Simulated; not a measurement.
Cr:
```xyz
2
Lattice="2.9148 0.0000 0.0000 0.0000 3.9439 0.0000 0.0000 0.0000 26.0000" Properties=species:S:1:pos:R:3 pbc="T T F"
Cr     0.0000     0.0000    13.0000
Cr     1.4574     1.9720    13.0000
```
The run is spin-polarised; directions of the spins, atom by atom: ↑ ↓.
The layer is periodic in x and y and isolated along z.

Relaxed with PBE. Special points in fractions of this cell's reciprocal vectors: Γ (0.000, 0.000, 0.000); X (0.500, 0.000, 0.000); S (0.500, 0.500, 0.000); Y (0.000, 0.500, 0.000).

Q: List the band energies nearest the Fermi level at these points for the unnamed program at the PBE level (PAW).

A: In eV from the Fermi level; about four levels below and three above (degenerate sets whole), none deeper than 8.9 eV; points with the same levels are listed once.

| k | below | above |
|---|---|---|
| Γ ↑ | -1.60 -1.42 -1.31 -0.25 | 0.25 2.16 2.32 |
| X ↑ | -1.62 -0.98 -0.67 -0.54 | 0.57 0.74 2.18 |
| S ↑ | -2.10 -1.95 -1.54 -0.38 | 1.56 1.61 2.17 |
| Y ↑ | -0.93 -0.58 -0.57 -0.16 | 0.24 1.39 2.00 |

Space group Cmmm (flat, started as a triangular layer and strongly distorted from it in the relaxation). The layer was typed in or built on a layer type; whether it exists free-standing was not checked. It is flat by the symmetry kept. Symmetry was held in the PBE relaxation, as lowered by the spin order; its stability against distortions is not shown here. Spin order of the final state: antiferromagnetic, not a proven ground state. A ferromagnetic start, tried on the undistorted triangular layer, lost its moment and ended higher in energy than the antiferromagnetic order. Point labels and valley counts follow the cell and symmetry of the run, lower than the named group.

Potentials: the later of the program's two PAW sets.
